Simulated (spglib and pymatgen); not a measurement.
Film: RbCl, Pm-3m (No. 221), a = b = c = 3.9360 Å, α = β = γ = 90.00°.

Substrate: MgO, Fm-3m (No. 225), a = b = c = 4.1940 Å, α = β = γ = 90.00°; face (111).

Question: Find a small coincidence cell for low-index faces of RbCl on MgO (111), and its misfit.

Answer: This is not unique; one that fits is lattice matching after Zur and McGill, cells up to 250 Å², about 3 % in length and 1 % in angle, strain as put on the film; geometry alone, chemistry at the interface ignored.

| film face | film meshes | substrate meshes | area (Å²) | side 1 (Å) | side 2 (Å) | angle (°) | strain 1 (%) | strain 2 (%) |
|---|---|---|---|---|---|---|---|---|
| (001) | 12 | 24 | 182.8 | 11.86 | 15.41 | 90.0 | +0.5 | -2.1 |
| (110) | 7 | 20 | 152.3 | 11.86 | 12.93 | 83.4 | +0.5 | -1.0 |
| (111) | 7 | 25 | 190.4 | 14.83 | 14.83 | 60.0 | +0.7 | +0.7 |
| (211) | none | – | – | – | – | – | – | – |

MgO: Coordinates from mp-1265 of the Materials Project (computed, not measured).

Coordinates from mp-23299 of the Materials Project (computed, not measured). (spglib and pymatgen; tolerance 0.01 Å.)
